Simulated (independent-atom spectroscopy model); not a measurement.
Calculated thin-foil intensities (RBEB ionisation, xraylib yields and rates) for an ideal detector. Only a fixed set of main lines is modelled (Kα, Kβ; from Sc Lℓ, Lη, Lα, Lβ1-4,6,15, Lγ1-3; from Gd Mα and Mβ, which are rough), and Siegbahn partners within 80 eV are merged at their weighted mean. Lines under 0.5 % are left out. Conditions: 200 keV beam, spectrum up to 40 keV.

**Question.** Every element of the compound shows at least one peak. Which elements are present, and in what ratio?

```tsv
energy (keV)	relative intensity
1.686	2.5
1.762	0.94
1.922	64.5
1.996	27.5
2.068	4.1
2.270	100.0
2.347	0.56
2.362	52.5
8.953	3.3
10.172	6.4
10.268	56.5
10.994	0.59
11.812	0.80
11.931	2.8
12.213	21.9
12.269	12.0
12.390	3.1
14.291	4.4
14.625	0.72
14.738	0.87
14.933	35.9
16.734	5.8
17.013	0.79
```

In this model the signal per atom, relative to the largest, is 0.645 for the peak at 1.922, 1.00 for the peak at 2.270.

**Answer.** YTl. Assignments: 1.686 Y Lℓ, 1.762 Y Lη, 1.922 Y Lα1,2, 1.996 Y Lβ1, 2.068 Y Lβ3,4, 2.270 Tl Mα1,2, 2.347 Y Lγ2,3, 2.362 Tl Mβ, 8.953 Tl Lℓ, 10.172 Tl Lα2, 10.268 Tl Lα1, 10.994 Tl Lη, 11.812 Tl Lβ6, 11.931 Tl Lβ4, 12.213 Tl Lβ1, 12.269 Tl Lβ2,15, 12.390 Tl Lβ3, 14.291 Tl Lγ1, 14.625 Tl Lγ2, 14.738 Tl Lγ3, 14.933 Y Kα1,2, 16.734 Y Kβ1,3, 17.013 Y Kβ2. Intensity over signal per atom gives Y 64.5/0.645 ≈ 100, Tl 100.0/1.00 ≈ 100, in the ratio 1 : 1.
